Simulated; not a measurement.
**Question.** Ga in space group Cmcm (No. 63; Ga on 8g) is relaxed with the unnamed program at the PBE+D3(BJ) level (PAW). What lattice parameters of the conventional cell result?

**Answer.** a = 7.702 Å, b = 4.589 Å, c = 4.569 Å.

**Question.** Give the free coordinates with the occupied sites.

**Answer.** In one choice of origin and axes:

| atom | site | symmetry | x | y | z |
|---|---|---|---|---|---|
| Ga | 8g | ..m | 0.1617 | 0.1753 | 0.2500 |

The first step of the workflow began from a Materials Project structure, measured or hypothetical; the Crystallography Open Database files this formula in space group No. 63, but the cells were not matched. It is not the phase usual at ambient conditions (space group No. 64). Symmetry was held in the PBE+D3(BJ) relaxation; whether a distortion lowers the energy is not shown. The pairwise dispersion correction was not fitted to metals. Axis ratios of metals converge slowly with the k-mesh, so a and c are less sure than the volume.

Potentials: the later of the program's two PAW sets.
